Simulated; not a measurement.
## Is this Cu3Sb2 stable against decomposition?

Theory: DFT PBE, scalar-relativistic, plane waves, PAW. All cells share a 420 eV cutoff and Γ-centred k meshes spaced at most about 0.3 Å⁻¹ (about 0.25 or finer for metals, 2π included). No spin polarisation.

Energies over the elements count from the elements' standard structures at the same level, with no fitted energy shifts.

All energies are static (0 K, no zero-point motion). These runs have no spin–orbit coupling, which can matter for Sb.

The competitors are the elements and 3 reference phases of this chemical system (from databases or known types: Cu11Sb3, Cu2Sb, Cu3Sb), relaxed at the same level; other known phases may be missing.

The candidate was reached from: random sheet. The sheet is periodic along a and b; c holds vacuum.

```
CELL_PARAMETERS angstrom
4.54171 0.00000 0.00000
0.00000 4.54171 0.00000
0.00000 0.00000 29.82490
ATOMIC_POSITIONS crystal
Cu 0.50000 0.00000 0.28500
Cu 0.00000 0.50000 0.28500
Cu 0.50000 0.50000 0.28500
Sb 0.00000 0.00000 0.33524
Sb 0.00000 0.00000 0.23476
```

Question: Where does it stand against these competitors?

Answer: Not stable. Its formation energy is 0.420 eV/atom. The lowest competing mixture at this composition is this:

| phase | space group | source | share of atoms | ΔE_f (eV/atom) |
| --- | --- | --- | --- | --- |
| Cu | - | element | 0.6000 | -0.0001 |
| Sb | - | element | 0.4000 | -0.0015 |

The lowest database cells of Cu (-0.0001) and Sb (-0.0015) lie slightly below the reference, hence the non-zero entries.

The mixture lies at -0.001 eV/atom, and the candidate lies 0.42 eV/atom above it. The rivals are bulk phases, so the margin includes the cost of making a free sheet. It holds Sb–Sb pairs (shortest 3.00 Å).
